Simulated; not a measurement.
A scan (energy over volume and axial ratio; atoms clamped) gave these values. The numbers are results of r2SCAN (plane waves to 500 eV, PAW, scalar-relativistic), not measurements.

- Modulus against c/a change at fixed volume, (3/4V)·∂²E/∂(ln c/a)² (fit, atoms clamped) = 170 GPa

**Question.** Of these crystals, all scanned alike, which one is it?
A) hypothetical PbS (space group P6_3/mmc)
B) ZrB₂ (AlB2 type, space group P6/mmm)
C) SiC (wurtzite)

**Answer.** B, ZrB₂ (AlB2 type, space group P6/mmm). The others have, for the modulus against c/a change at fixed volume, (3/4V)·∂²E/∂(ln c/a)²: SiC 291 GPa, PbS 47 GPa

All were relaxed with their symmetry unable to fall. PbS was placed on the wurtzite prototype; in this space group it isn't among the measured cells at hand, so it is a hypothetical phase, unless it forms under other conditions; the measured ambient cells at hand have space group No. 225. Spin-orbit coupling is left out. The relaxation of PbS began in P6_3mc and ended in this group. ZrB2 is run without spin polarisation. With partly filled bands, the response to shear is sensitive to the k mesh, so small differences along c/a are uncertain.

(Under strain, the slope of the energy per volume gives the stress and its curvature an elastic modulus.)
